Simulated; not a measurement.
Input file for the program:

Input:
```yaml
crystal:
  lattice:
    - [6.9273877719, 0.0, 0.0]
    - [0.0, 7.0313678738, 0.0]
    - [0.0, 0.0, 11.8267024379]
  atoms:
    - { symbol: Sn, position: [0.6292738062, 0.5272753376, 0.3265034738] }
    - { symbol: Sn, position: [0.3707261938, 0.4727246624, 0.6734965262] }
    - { symbol: Sn, position: [0.8707261938, 0.4727246624, 0.8265034738] }
    - { symbol: Sn, position: [0.1292738062, 0.5272753376, 0.1734965262] }
    - { symbol: Sn, position: [0.1292738062, 0.9727246624, 0.6734965262] }
    - { symbol: Sn, position: [0.8707261938, 0.0272753376, 0.3265034738] }
    - { symbol: Sn, position: [0.3707261938, 0.0272753376, 0.1734965262] }
    - { symbol: Sn, position: [0.6292738062, 0.9727246624, 0.8265034738] }
    - { symbol: Sn, position: [0.8526091855, 0.2511582901, 0.0882681233] }
    - { symbol: Sn, position: [0.1473908145, 0.7488417099, 0.9117318767] }
    - { symbol: Sn, position: [0.6473908145, 0.7488417099, 0.5882681233] }
    - { symbol: Sn, position: [0.3526091855, 0.2511582901, 0.4117318767] }
    - { symbol: Sn, position: [0.3526091855, 0.2488417099, 0.9117318767] }
    - { symbol: Sn, position: [0.6473908145, 0.7511582901, 0.0882681233] }
    - { symbol: Sn, position: [0.1473908145, 0.7511582901, 0.4117318767] }
    - { symbol: Sn, position: [0.8526091855, 0.2488417099, 0.5882681233] }
    - { symbol: Au, position: [0.5121342824, 0.891424313, 0.3833513193] }
    - { symbol: Au, position: [0.4878657176, 0.108575687, 0.6166486807] }
    - { symbol: Au, position: [0.9878657176, 0.108575687, 0.8833513193] }
    - { symbol: Au, position: [0.0121342824, 0.891424313, 0.1166486807] }
    - { symbol: Au, position: [0.0121342824, 0.608575687, 0.6166486807] }
    - { symbol: Au, position: [0.9878657176, 0.391424313, 0.3833513193] }
    - { symbol: Au, position: [0.4878657176, 0.391424313, 0.1166486807] }
    - { symbol: Au, position: [0.5121342824, 0.608575687, 0.8833513193] }
kpoints:
  mp_grid: { grid: [6, 6, 4] }
basis: { xc_grid: 2 }
hamiltonian:
  xc: pbesol
  pseudopotentials: { kind: paw }
scf:
  occupations: { method: gaussian, width: 0.1 }
relax:
  f_tol: 0.002
  max_steps: 60
  cell: { stress_tol: 0.008 }
output: { eigenvalues: true }
```

Output (shortened):

```
Pseudopotential: Sn, paw, valence charge 14
Pseudopotential: Au, paw, valence charge 19
Functional definition: PBEsol
Crystal: 24 atoms, lattice volume = 576.067 Å³
Basis set: ecut = 420 eV, 11287 PW (Γ), exchange–correlation on 96×96×160 points (8 copies of the dense FFT grid, shifted against one another)
Bands: 226, of which v1, the nominal top of the filled ones, is band 188 counted from 1 (187 counted from 0)
Symmetry: 8 space group operations
Space group: Pbca (ITA 61), of the structure as read, at distance tolerance 8.3e-5 Å
k-points: 48 of 144
SCF 1 converged in 8 iterations: F = -199257.119461 eV  dr2 = 6.31e-9
relax step   1: F+E_penalty+E_count = -199257.11946119 eV  Δ(F+E_penalty+E_count) = +0.000e0 eV  max|allowed force component| = 1.246e-2 eV/Å  Δτ_max = 0.0000 Å  P = +0.052 GPa  Ω = 576.067 Å³  (8 SCF iters, dr2 threshold 1.00e-7 eV, accepted)
Crystal: 24 atoms, lattice volume = 576.111 Å³
Basis set: ecut = 420 eV, 11307 PW (Γ), exchange–correlation on 96×96×160 points (8 copies of the dense FFT grid, shifted against one another)
SCF 2 converged in 7 iterations: F = -199257.120702 eV  dr2 = 7.32e-8
relax step   2: F+E_penalty+E_count = -199257.12070173 eV  Δ(F+E_penalty+E_count) = -1.241e-3 eV  max|allowed force component| = 2.221e-2 eV/Å  Δτ_max = 0.0197 Å  P = -0.026 GPa  Ω = 576.111 Å³  energy of the carried Pulay correction = -1.436e-5 eV  (7 SCF …
Crystal: 24 atoms, lattice volume = 576.026 Å³
Basis set: ecut = 420 eV, 11299 PW (Γ), exchange–correlation on 96×96×160 points (8 copies of the dense FFT grid, shifted against one another)
SCF 3 converged in 7 iterations: F = -199257.122035 eV  dr2 = 6.36e-9
relax step   3: F+E_penalty+E_count = -199257.12203485 eV  Δ(F+E_penalty+E_count) = -1.333e-3 eV  max|allowed force component| = 3.573e-3 eV/Å  Δτ_max = 0.0067 Å  P = -0.001 GPa  Ω = 576.026 Å³  energy of the carried Pulay correction = +1.326e-5 eV  (7 SCF …
Crystal: 24 atoms, lattice volume = 575.951 Å³
Basis set: ecut = 420 eV, 11291 PW (Γ), exchange–correlation on 96×96×160 points (8 copies of the dense FFT grid, shifted against one another)
SCF 4 converged in 7 iterations: F = -199257.122103 eV  dr2 = 6.82e-10
relax step   4: F+E_penalty+E_count = -199257.12210254 eV  Δ(F+E_penalty+E_count) = -6.768e-5 eV  max|allowed force component| = 2.182e-3 eV/Å  Δτ_max = 0.0012 Å  P = +0.003 GPa  Ω = 575.951 Å³  energy of the carried Pulay correction = +3.749e-5 eV  (7 SCF …
Crystal: 24 atoms, lattice volume = 575.899 Å³
SCF 5 converged in 7 iterations: F = -199257.122132 eV  dr2 = 1.63e-10
relax step   5: F+E_penalty+E_count = -199257.12213189 eV  Δ(F+E_penalty+E_count) = -2.936e-5 eV  max|allowed force component| = 1.192e-3 eV/Å  Δτ_max = 0.0020 Å  P = +0.006 GPa  Ω = 575.899 Å³  energy of the carried Pulay correction = +5.427e-5 eV  (7 SCF …
Crystal: 24 atoms, lattice volume = 575.960 Å³
SCF 6 converged in 7 iterations: F = -199257.122120 eV  dr2 = 1.02e-10
relax step   6: F+E_penalty+E_count = -199257.12212011 eV  Δ(F+E_penalty+E_count) = +1.179e-5 eV  max|allowed force component| = 3.423e-4 eV/Å  Δτ_max = 0.0009 Å  P = -0.003 GPa  Ω = 575.960 Å³  energy of the carried Pulay correction = +3.449e-5 eV  (7 SCF …
Crystal: 24 atoms, lattice volume = 575.960 Å³
SCF 7 converged in 5 iterations: F = -199257.122119 eV  dr2 = 3.36e-12
relax step   7: F+E_penalty+E_count = -199257.12211944 eV  Δ(F+E_penalty+E_count) = +6.654e-7 eV  max|allowed force component| = 3.287e-4 eV/Å  Δτ_max = 0.0000 Å  P = -0.003 GPa  Ω = 575.960 Å³  stress off target by 7.27e-3 GPa  SCF on the basis re-selected …
SCF converged after 5 iterations
Stability not checked: this state was not tested for a lower state beside it, because too few of the mixer's solves of this state at the end of the SCF gave a …
Free energy (F): -199257.122119 eV
Harris-Foulkes:  -199257.122119 eV  (|F-HF|=5.82e-11)
Internal energy: -199257.084340 eV  (E = F + TS)
E sigma→0 (E₀):  -199257.103230 eV
Entropy (-TS):   -0.037779 eV (-1.574 meV/atom)
Fermi energy:    12.850954 eV
--- Per-component energies (eV) ---
  E_band       = -3809.625610
  E_kinetic    = 7833.469896
  E_local      = -32993.222871  (includes V_loc(G=0)·N_el)
  E_nonlocal   = 113.552009
  E_hartree    = 16790.578817
  E_xc         = -7887.892895
  E_vxc        = -3758.166127  (∫ρ·V_xc dr)
  E_paw        = -141566.826380  (= ΣΔE_a)
  E_vpaw       = -8586.427025  (= ΣTr[D̂ρ^β])
  E_aug_tail   = 0.010899  (compensation charges beyond the density's cutoff)
  E_ewald      = -41553.787084
  E_core_change = 7.033269  (= ΣΔE_core)
  E_smearing   = -0.037779  (= −TS)
  E_closure    = 0.000000  (closes the sum)
  Σ components = -199257.122119   (vs F -199257.122119, Δ=0.00e0)
--- Forces (eV/Å), atoms counted from 1 ---
  atom   1  Sn    -0.00007795    -0.00002080    -0.00032865
  atom   2  Sn     0.00007795     0.00002080     0.00032865
  atom   3  Sn     0.00007795     0.00002080    -0.00032865
  atom   4  Sn    -0.00007795    -0.00002080     0.00032865
  atom   5  Sn    -0.00007795     0.00002080     0.00032865
  atom   6  Sn     0.00007795    -0.00002080    -0.00032865
  atom   7  Sn     0.00007795    -0.00002080     0.00032865
  atom   8  Sn    -0.00007795     0.00002080    -0.00032865
  atom   9  Sn     0.00007992    -0.00000958    -0.00013460
  atom  10  Sn    -0.00007992     0.00000958     0.00013460
  atom  11  Sn    -0.00007992     0.00000958    -0.00013460
  atom  12  Sn     0.00007992    -0.00000958     0.00013460
  atom  13  Sn     0.00007992     0.00000958     0.00013460
  atom  14  Sn    -0.00007992    -0.00000958    -0.00013460
  atom  15  Sn    -0.00007992    -0.00000958     0.00013460
  atom  16  Sn     0.00007992     0.00000958    -0.00013460
  atom  17  Au    -0.00006655    -0.00011628    -0.00012907
  atom  18  Au     0.00006655     0.00011628     0.00012907
  atom  19  Au     0.00006655     0.00011628    -0.00012907
  atom  20  Au    -0.00006655    -0.00011628     0.00012907
  atom  21  Au    -0.00006655     0.00011628     0.00012907
  atom  22  Au     0.00006655    -0.00011628    -0.00012907
  atom  23  Au     0.00006655    -0.00011628     0.00012907
  atom  24  Au    -0.00006655     0.00011628    -0.00012907
  max |Σ_I F_I| component: 2.65e-17 eV/Å
--- Stress (GPa, compression-positive) ---
       -0.001038       0.000000       0.000000
        0.000000      -0.000529       0.000000
        0.000000       0.000000      -0.007267
  P = ⅓ Tr σ = -0.0029 GPa (-0.029 kbar)
--- Band table (eV; the first three rows and the last of 48) ---
  k-point 0: bands = ["-93.6183", "-93.6183", "-93.6183", "-93.6183", "-93.6178", "-93.6178", "-93.6178", "-93.6178", "-45.0437", "-45.0437", "-45.0437", "-45.0436", "-45.0422", "-45.0422", "-45.0422", "-45.0421", "-44.9978", "-44.9978", "-44.9977", …
  k-point 1: bands = ["-93.6183", "-93.6183", "-93.6183", "-93.6183", "-93.6178", "-93.6178", "-93.6178", "-93.6178", "-45.0437", "-45.0437", "-45.0436", "-45.0436", "-45.0422", "-45.0422", "-45.0422", "-45.0422", "-44.9978", "-44.9978", "-44.9977", …
  k-point 2: bands = ["-93.6183", "-93.6183", "-93.6183", "-93.6183", "-93.6178", "-93.6178", "-93.6178", "-93.6178", "-45.0437", "-45.0437", "-45.0436", "-45.0436", "-45.0422", "-45.0422", "-45.0422", "-45.0422", "-44.9978", "-44.9978", "-44.9977", …
  k-point 47: bands = ["-93.6183", "-93.6183", "-93.6183", "-93.6183", "-93.6178", "-93.6178", "-93.6178", "-93.6178", "-45.0437", "-45.0437", "-45.0437", "-45.0437", "-45.0422", "-45.0422", "-45.0422", "-45.0422", "-44.9978", "-44.9978", "-44.9978", …
--- Relaxed structure (6 steps of the walk, 6 accepted, 1 SCFs on fresh bases) ---
  F+E_penalty+E_count = -199257.12211944 eV   max|allowed force component| = 3.287e-4 eV/Å   (the final SCF, on the basis selected at the relaxed cell)
  cell:  # Å, volume = 575.9604 Å³
    - [6.925387309598204, 0.0, 0.0]
    - [0.0, 7.049704512523142, 0.0]
    - [0.0, 0.0, 11.79716499080749]
  atoms:
    - { symbol: Sn, position: [0.6282163686434905, 0.5289654965593934, 0.3268025266020438] }
    - { symbol: Sn, position: [0.37178363135650977, 0.47103450344060654, 0.6731974733979562] }
    - { symbol: Sn, position: [0.8717836313565095, 0.47103450344060654, 0.8268025266020437] }
    - { symbol: Sn, position: [0.12821636864349034, 0.5289654965593934, 0.17319747339795621] }
    - { symbol: Sn, position: [0.12821636864349034, 0.9710345034406065, 0.6731974733979562] }
    - { symbol: Sn, position: [0.8717836313565095, 0.028965496559393497, 0.3268025266020438] }
    - { symbol: Sn, position: [0.37178363135650977, 0.028965496559393497, 0.17319747339795621] }
    - { symbol: Sn, position: [0.6282163686434905, 0.9710345034406065, 0.8268025266020437] }
    - { symbol: Sn, position: [0.8516626205799697, 0.2519922032988664, 0.08854093815741212] }
    - { symbol: Sn, position: [0.1483373794200304, 0.7480077967011336, 0.9114590618425878] }
    - { symbol: Sn, position: [0.6483373794200307, 0.7480077967011336, 0.588540938157412] }
    - { symbol: Sn, position: [0.35166262057996966, 0.2519922032988664, 0.41145906184258796] }
    - { symbol: Sn, position: [0.35166262057996966, 0.24800779670113365, 0.9114590618425878] }
    - { symbol: Sn, position: [0.6483373794200307, 0.7519922032988663, 0.08854093815741212] }
    - { symbol: Sn, position: [0.1483373794200304, 0.7519922032988663, 0.41145906184258796] }
    - { symbol: Sn, position: [0.8516626205799697, 0.24800779670113365, 0.588540938157412] }
    - { symbol: Au, position: [0.5130112927442054, 0.8932471439447276, 0.3837670434440236] }
    - { symbol: Au, position: [0.4869887072557947, 0.10675285605527249, 0.6162329565559763] }
    - { symbol: Au, position: [0.9869887072557947, 0.10675285605527249, 0.8837670434440237] }
    - { symbol: Au, position: [0.013011292744205422, 0.8932471439447276, 0.11623295655597628] }
    - { symbol: Au, position: [0.013011292744205422, 0.6067528560552725, 0.6162329565559763] }
    - { symbol: Au, position: [0.9869887072557947, 0.3932471439447275, 0.3837670434440236] }
    - { symbol: Au, position: [0.4869887072557947, 0.3932471439447275, 0.11623295655597628] }
    - { symbol: Au, position: [0.5130112927442054, 0.6067528560552725, 0.8837670434440237] }
```

Cost: around 60 core-minutes (rough) on shared cores.

The first step of the workflow began from a Materials Project structure, measured or hypothetical; the Crystallography Open Database files this formula in space group No. 61, but the cells were not matched. Its standing as an ambient phase is unchecked. Symmetry was held in the PBEsol relaxation; whether a distortion lowers the energy is not shown. Scalar-relativistic: spin–orbit coupling is off unless named, which matters more the heavier the elements.

Potentials: the later of the program's two PAW sets.

The program is a plane-wave DFT code.
